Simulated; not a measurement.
## How settings move the G0W0 gap of InP (P6_3mc)

InP (P6_3mc) from a database of computed structures, relaxed with r2SCAN; one-shot G0W0 without spin-orbit coupling. Calculated for a static, non-magnetic cell.

```cif
data_structure
_symmetry_space_group_name_H-M 'P 1'
_symmetry_Int_Tables_number 1
_cell_length_a 4.1704
_cell_length_b 4.1704
_cell_length_c 6.8447
_cell_angle_alpha 90.000
_cell_angle_beta 90.000
_cell_angle_gamma 120.000
_cell_volume 103.09
loop_
_atom_site_label
_atom_site_type_symbol
_atom_site_fract_x
_atom_site_fract_y
_atom_site_fract_z
_atom_site_occupancy
In1 In 0.66667 0.33333 0.50024 1
In2 In 0.33333 0.66667 0.00024 1
P1 P 0.66667 0.33333 0.87476 1
P2 P 0.33333 0.66667 0.37476 1
```

Gaps are read over the mesh points alone. G0W0 here is at a finite number of bands, screening cutoff and k mesh, not at the basis limit.
```json
{"start": "r2SCAN", "potentials": "PAW", "frequency model": "contour deformation", "mesh": "6×6×2", "empty bands": "167", "screening cutoff (eV)": "80", "Kohn-Sham gap (eV)": "1.10", "G0W0 gap (eV)": "1.40", "rough cost": "7 core-minutes"}
{"start": "r2SCAN", "potentials": "PAW", "frequency model": "contour deformation", "mesh": "6×6×2", "empty bands": "387", "screening cutoff (eV)": "140", "Kohn-Sham gap (eV)": "1.10", "G0W0 gap (eV)": "1.39", "rough cost": "40 core-minutes"}
{"start": "LDA", "potentials": "PAW", "frequency model": "contour deformation", "mesh": "6×6×2", "empty bands": "387", "screening cutoff (eV)": "140", "Kohn-Sham gap (eV)": "0.41", "G0W0 gap (eV)": "1.00", "rough cost": "40 core-minutes"}
```

G0W0 moves the gap on the mesh from 1.10 eV (r2SCAN) to 1.39 eV (direct at Γ). Renormalisation factors Z lie between 0.73 and 0.78.

Raising bands and cutoff together moves the gap by -0.01 eV (80 to 140 eV); the last step is small, which bounds nothing strictly. Starting from LDA (0.41 eV against r2SCAN's 1.10 eV) gives 1.00 eV, -0.39 eV from G0W0@r2SCAN at the same screening cutoff. r2SCAN runs take a wave cutoff of 500 eV.

With a shallow d shell on the cation, G0W0 converges slowly in bands and cutoff, so these values are in doubt.

Hardware used for the timed runs behind this: 2 threads of Arm Neoverse N1. The hosts were shared, and the program was a development build.
